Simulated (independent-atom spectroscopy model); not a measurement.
X-ray reflectivity of AlAs / GaAs

Simulated: specular X-ray reflectivity by Parratt recursion with Névot-Croce roughness and Henke factors; no beam divergence or background; θ is the grazing angle of incidence, not 2θ. Photon energy 10000 eV; layers from the top.

```
layer  density (g/cm³)  thickness (nm)  roughness of its top (nm)
 AlAs             3.36            13.3                       0.84
 GaAs             5.32       substrate                       0.71
```

| θ (°) | log₁₀ R |
| --- | --- |
| 0.1 | -0.01 |
| 0.15 | -0.02 |
| 0.2 | -0.04 |
| 0.25 | -1.27 |
| 0.3 | -1.33 |
| 0.35 | -1.67 |
| 0.4 | -2.40 |
| 0.45 | -3.52 |
| 0.5 | -2.90 |
| 0.55 | -2.79 |
| 0.6 | -3.03 |
| 0.65 | -3.64 |
| 0.7 | -4.60 |
| 0.75 | -3.97 |
| 0.8 | -3.79 |
| 0.85 | -3.97 |
| 0.9 | -4.49 |
| 0.95 | -5.66 |
| 1 | -5.02 |
| 1.05 | -4.72 |
| 1.1 | -4.82 |
| 1.15 | -5.25 |
| 1.2 | -6.37 |
| 1.25 | -6.18 |
| 1.3 | -5.68 |
| 1.35 | -5.69 |
| 1.4 | -6.02 |
| 1.45 | -6.88 |
| 1.5 | -7.61 |
| 1.55 | -6.70 |
| 1.6 | -6.61 |
| 1.65 | -6.85 |
| 1.7 | -7.49 |
| 1.75 | -8.89 |
| 1.8 | -7.80 |
| 1.85 | -7.60 |
| 1.9 | -7.76 |
| 1.95 | -8.24 |

The reflectivity stays below one half from 0.25° on. Away from its ends the grid shows 6 minima deeper than 0.02 in log₁₀ R, and log₁₀ R is -8.2 at 1.95°.
